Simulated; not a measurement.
Input:

Ta2C:
```
CELL_PARAMETERS angstrom
      3.12144     0.00000     0.00000
     -1.56072     2.70325     0.00000
      0.00000     0.00000     4.96239
ATOMIC_POSITIONS crystal
  Ta 0.33333 0.66667 0.25293
  Ta 0.66667 0.33333 0.74707
  C  0.00000 0.00000 0.00000
```

This is the PBE-relaxed structure.

Problem. All from the unnamed program at the PBE level (PAW), unless another level is named. Estimate the electronic character.

Solution. metallic (no gap).

Problem. Next, the density of states at the Fermi level?

Solution. 0.20 states/eV per atom (mean over ±0.08 eV).

Problem. Next, the formation energy from the elements (no fitted shifts)?

Solution. -0.62 eV/atom.

Space group P-3m1. The workflow started from an entry of the Crystallography Open Database (COD, 293 K). Whether it is the stable phase at ambient conditions was not checked. The PBE relaxation kept the symmetry of its start; its stability against distortions is not shown here. No spin polarisation was allowed. The references are the lowest solids computed at this level, not always the standard phases. Scalar-relativistic: spin–orbit coupling is off unless named, which matters more the heavier the elements.

Potentials: the later of the program's two PAW sets.
